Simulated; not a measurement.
Zn3SeO6 and its competing phases

These are results of an electronic-structure code, DFT PBE, scalar-relativistic, plane waves, PAW, not measurements. Settings: cutoff 420 eV, Γ-centred meshes spaced at most about 0.3 Å⁻¹, and about 0.25 Å⁻¹ or finer for metals (2π included), Gaussian smearing. No spin polarisation.

The zero of energy is the elements' standard structures at the same level (O₂ as a molecule); no fitted shifts are applied.

All energies are static (0 K, no zero-point motion). A magnetic state wasn't ruled out in cells without spin, among them Zn3SeO6 Fm-3m. The reference form of Se is held partly by dispersion forces, which this level lacks.

The competitors are the elements and 10 reference phases of this chemical system (from databases or known types, among them Se2O5, SeO2, SeO3, Zn5O12, ZnO, ZnSe, ZnSe2, ZnSe2O5), relaxed at the same level; other known phases may be missing.

The candidate was reached from: Rb3TmF6 type (Fm-3m).

```
Zn Se O
1.0
     0.00000    3.78222    3.78222
     3.78222    0.00000    3.78222
     3.78222    3.78222    0.00000
Zn Se O
3 1 6
Cartesian
  1.8911 1.8911 1.8911
  5.6733 5.6733 5.6733
  3.7822 3.7822 3.7822
  0.0000 0.0000 0.0000
  1.7883 3.7822 3.7822
  5.7761 3.7822 3.7822
  3.7822 1.7883 3.7822
  3.7822 5.7761 3.7822
  3.7822 3.7822 1.7883
  3.7822 3.7822 5.7761
```

Task: Into what would it decompose?

Result: Its formation energy is -0.486 eV/atom. The lowest competing mixture at this composition is this:

```csv
phase,space group,source,share of atoms,ΔE_f (eV/atom)
O₂ gas,-,element,0.1000,0.000
ZnO,P6_3mc (No. 186),Materials Project,0.4000,-1.424
ZnSeO3,Pbca (No. 61),Materials Project,0.5000,-1.071
```

The mixture lies at -1.105 eV/atom, and the candidate lies 0.62 eV/atom above it. The candidate matches no cell in the subsets of the Crystallography Open Database and the Materials Project at hand. Such a cell could exist only far from equilibrium.
